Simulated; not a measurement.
**VBiO$_{4}$: computed property card**

VBiO₄:
```
CELL_PARAMETERS angstrom
     -2.55350     2.55350     5.78910
      2.55350    -2.55350     5.78910
      2.55350     2.55350    -5.78910
ATOMIC_POSITIONS crystal
  Bi 0.75000 0.25000 0.50000
  Bi 0.00000 0.00000 0.00000
  V  0.25000 0.75000 0.50000
  V  0.50000 0.50000 0.00000
  O  0.57870 0.96883 0.88922
  O  0.71883 0.32961 0.89013
  O  0.07961 0.68948 0.11078
  O  0.43948 0.82870 0.10987
  O  0.17130 0.28117 0.61078
  O  0.03117 0.92039 0.60987
  O  0.67039 0.56052 0.38922
  O  0.31052 0.42130 0.39013
```

Space group I4_1/a (No. 88); conventional cell a = b = 5.1070 Å, c = 11.5782 Å, α = β = γ = 90.00°.

Method: PBEsol (plane waves, PAW). The cell and atoms are relaxed at this level. Other levels are named where they apply.

**Cell and energy**

| Property | Value |
|---|---|
| Volume per atom | 12.58 Å³ |
| Density | 7.12 g/cm³ |
| Formation energy from the elements (no fitted shifts) | -1.97 eV/atom |

**Electronic structure**

| Quantity | Result |
|---|---|
| Band gap | 2.09 eV (indirect) |
| Valence-band maximum | off the standard path, at k = (0.016, -0.016, 0.344) in fractions of the reciprocal vectors |
| Conduction-band minimum | off the standard path, at k = (0.203, -0.203, 0.292) in fractions of the reciprocal vectors |
| Smallest direct gap on the standard path | 2.17 eV |
| Electron effective mass | 0.54, 1.2, 5.5 mₑ (principal values) |
| Hole effective mass | 0.59, 1.5, 3.9 mₑ (principal values) |
| HSE06 gap on the PBEsol cell | 3.22 eV |

**Magnetism**

| Item | Result |
|---|---|
| Magnetic order | non-magnetic (starting moments vanished) |

**Mechanics**

| Property | Result |
|---|---|
| Bulk modulus (Birch–Murnaghan fit) | 135 GPa |
| Pressure derivative B′ | 4.6 |
| Elastic constants (relaxed ions, GPa) | C11 = 209, C12 = 123, C13 = 101, C33 = 183, C44 = 46.5, C66 = 69.4, C16 = 20.6 |
| Mechanical stability | stable (all eigenvalues of C positive) |
| Hill bulk and shear moduli | 138 and 48.6 GPa |
| Young's modulus | 131 GPa |
| Poisson's ratio | 0.34 |
| Debye temperature from the elastic constants | 376 K |

**Dielectric response**

| Quantity | Value |
|---|---|
| Electronic dielectric constant ε∞ (DFPT) | 7.60 (xx = yy), 6.41 (zz) |
| Born charges (a third of the trace) | Bi +5.82, V +5.04, O -2.71 e |

The measured cell (COD 9012062, doi:10.1016/0025-5408(72)90227-9; 566 K, pressure taken as ambient) has 12.94 Å³ per atom; the computed volume differs by -2.8 %, which includes thermal expansion and zero-point motion.

Symmetry was held in the PBEsol relaxation. The workflow began spin-polarised and lost its moments. No Hubbard U is applied. The references are the lowest solids computed at this level, not always the standard phases (solids in place of the gases). Spin–orbit coupling is left out wherever it is not named.

Potentials: the later of the program's two PAW sets.
